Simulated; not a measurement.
# CrB-type CmCo

Computed with an electronic-structure code (plane waves, PAW, 420 eV cutoff): PBE+U (U_eff = 4 eV on Cm 5f), scalar-relativistic, collinear spin, Γ-centred 8×8×8 mesh, 0.05 eV Gaussian smearing; PAW files: the program's generated set soft_2.

```yaml
crystal:
  lattice:
    - [2.01847, -5.43330, 0.00000]
    - [2.01847, 5.43330, 0.00000]
    - [0.00000, 0.00000, 3.90437]
  atoms:
    - { symbol: Cm, position: [0.85745, 0.14255, 0.25000] }
    - { symbol: Cm, position: [0.14255, 0.85745, 0.75000] }
    - { symbol: Co, position: [0.55521, 0.44479, 0.25000] }
    - { symbol: Co, position: [0.44479, 0.55521, 0.75000] }
```

This is a trial structure made by placing the elements on a prototype's sites, so it needn't be the stable form.

Magnetic state: ferrimagnetic, site spin moments Cm 7.00; Co -1.02 μB.

Path: Γ–Y–C0 | Σ0–Γ–Z–A0 | E0–T–Y | Γ–S–R–Z–T, with Γ = (0.000, 0.000, 0.000), Y = (-0.500, 0.500, 0.000), C0 = (-0.285, 0.715, 0.000), Σ0 = (0.285, 0.285, 0.000), Z = (0.000, 0.000, 0.500), A0 = (0.285, 0.285, 0.500), E0 = (-0.285, 0.715, 0.500), T = (-0.500, 0.500, 0.500), S = (0.000, 0.500, 0.000), R = (0.000, 0.500, 0.500) in reciprocal vectors of the calculation's cell.

Bands as a text map, energy in eV from the Fermi level (dashes), each leg drawn with the same width, + spin up, o spin down, # both:
```
  3.71 |++++ooo  ##  + o #+ #+          oo+o#o #o+#+##  oo            ++
  3.43 |oooooooooo +++o##oooooo     oooo+#o# ++oooo o#ooooo        ooooo
  3.14 |ooo#oooooooooo###oooooooooooooooooooooooooo##ooooooooooooooooooo
  2.86 |oo#o############oooooooooooooooooo  #####oo##ooooooooooooooooo  
  2.57 |ooo####oooo##ooo#oooooooooooooooo####oo##oo#o##ooooooooooooooo##
  2.29 |##+oooo#oo#oooo#o#####      oooo+oooooooo##oo####            #oo
  2.00 |+ ooooo #+o   +#+#+#+ #    o  ++#####oooo+#+#    #+         #o##
  1.71 |###++++##ooooo +  #oo#ooo o+++ o    ##+++#  +#   o#oooooooo#o+  
  1.43 |########o#++++o + ###o+##o+   o+      #### + oooo o#ooo#+## +   
  1.14 |##     +++oooo   ##o #####o oo+      #   ##  ++## o ++++####    
  0.86 |  #ooooo+ o   + o  +# + + ##++   +++#+ooo  oo   +# +++ o+   #+++
  0.57 |   +    o +##  o+   ++#        ++ooo o+    ++o##o ##+ o+     ooo
  0.29 |    +++++++++##+#    #   ++#  + o   o+ ++  o ++++###o#+         
  0.00 |---++++++--++++++--+++++++--##------+-+++--+++###o-----++++-----
 -0.29 |++++++++ #+####  +++  +   ++  ##       ++++ o#+++++++++    +    
 -0.57 |++++++++++#++++#+++++##  #o#ooo ++++ ++++++++++++++####     ++++
 -0.86 |++ ++   +#+++ o+#+++o#### + +++o  ++#o+  +++##  +### + #####++++
 -1.14 |########ooo#########o##  +oooo++##o###############+ooo#     oooo
 -1.43 |oo##oooooooooo##oooo##o##o o  o#####++oooooo##oo#+o#o  #########
 -1.71 |+++######++++#+#+++++++++##+###+++ +#####++++#######+##+++++++  
 -2.00 |##o++++++++++##o###oo#ooo +   oooo##+#+++#########+o   ooooooo##
 -2.29 |   #####ooooooo#   ##oo  #o###  #+ ##oo##   #oooooo#o##o        
 -2.57 |###ooooooooooo##### o##oo     ++ o####ooo#####oo##+++  +oooo####
 -2.86 |#####oo###ooo#o######o#++ooooooooo o o#oo##ooo##ooooooo ++++ooo 
 -3.14 |#oo o##   +++   o###+++oo     ##oooo   ######ooooo+#   ooooooooo
 -3.43 | +oo    o  ++ +     ooo  oo###  +   oo       +   + o###         
 -3.71 |  + o  o +   +         ++++      +++# o       +##o#+   +++++++++
 -4.00 |   + oo   ooo#        o            + + oo     o+++              
        Γ    Y     CΣ     Γ    Z    AE    T     YΓ     S    R    Z     T
```

Problem. By these bands, is it a metal or an insulator, and if it has a gap, where are the band edges on this path?

Solution. A metal: bands cross the Fermi level.

It took about 5 core-minutes on a shared host.

With a Hubbard U or exact exchange the result depends on the state in which the open shell ends, and a lower one can't be excluded. Spin–orbit coupling, which matters for such heavy elements, is left out. Site moments are of spin, integrated over atomic spheres.
